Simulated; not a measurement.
# Convergence of HfH₃ with the k-point mesh

Level of theory: DFT PBE, scalar-relativistic, plane waves, PAW.

```cif
data_structure
_symmetry_space_group_name_H-M 'P 1'
_symmetry_Int_Tables_number 1
_cell_length_a 3.7237
_cell_length_b 3.7237
_cell_length_c 3.7237
_cell_angle_alpha 131.597
_cell_angle_beta 131.597
_cell_angle_gamma 70.866
_cell_volume 28.28
loop_
_atom_site_label
_atom_site_type_symbol
_atom_site_fract_x
_atom_site_fract_y
_atom_site_fract_z
_atom_site_occupancy
Hf1 Hf 0.00000 0.00000 0.00000 1
H1 H 0.75000 0.25000 0.50000 1
H2 H 0.25000 0.75000 0.50000 1
H3 H 0.50000 0.50000 0.00000 1
```

```json
{
 "plane-wave cutoff": "420 eV",
 "occupation rule": "Gaussian smearing, 0.1 eV",
 "spin treatment": "unpolarised"
}
```

The atoms stay fixed while the k-point mesh is varied. ΔE is the energy extrapolated to zero smearing, less that of the reference run (32×32×32). The cell isn't necessarily relaxed at this level. The meshes are Γ-centred. Spin–orbit coupling is left out. Pressure is positive in compression.

Question: Tried: 1×1×1, 4×4×4, 8×8×8, 10×10×10, 12×12×12, 14×14×14, 16×16×16, 18×18×18, 20×20×20, 22×22×22, 28×28×28, 32×32×32. From which k-point mesh on does the energy per atom stay within 100, 10 and 1 meV of the reference?

Answer: 4×4×4 for 100 meV, 8×8×8 for 10 meV, 10×10×10 for 1 meV. The reference itself isn't shown to be converged.

| mesh | ΔE (meV/atom) | P (GPa) | irreducible points |
| --- | --- | --- | --- |
| 1×1×1 | 982 | 21.25 | 1 |
| 4×4×4 | 46.8 | 2.27 | 13 |
| 8×8×8 | 5.85 | 1.02 | 59 |
| 10×10×10 | -0.34 | 0.79 | 102 |
| 12×12×12 | 0.13 | 0.85 | 163 |
| 14×14×14 | -0.38 | 0.80 | 244 |
| 16×16×16 | -0.37 | 0.82 | 349 |
| 18×18×18 | 0.12 | 0.83 | 480 |
| 20×20×20 | -0.15 | 0.82 | 641 |
| 22×22×22 | 0.13 | 0.83 | 834 |
| 28×28×28 | -0.08 | 0.81 | 1639 |
| 32×32×32 | 0.00 | 0.82 | 2393 |

Timing: 12 timed runs behind this (PBE single point; inputs of 4 atoms) took 0.37 to 20 s of wall time each (median 2.9 s), on 2 threads (processor not recorded). The program was a development build.
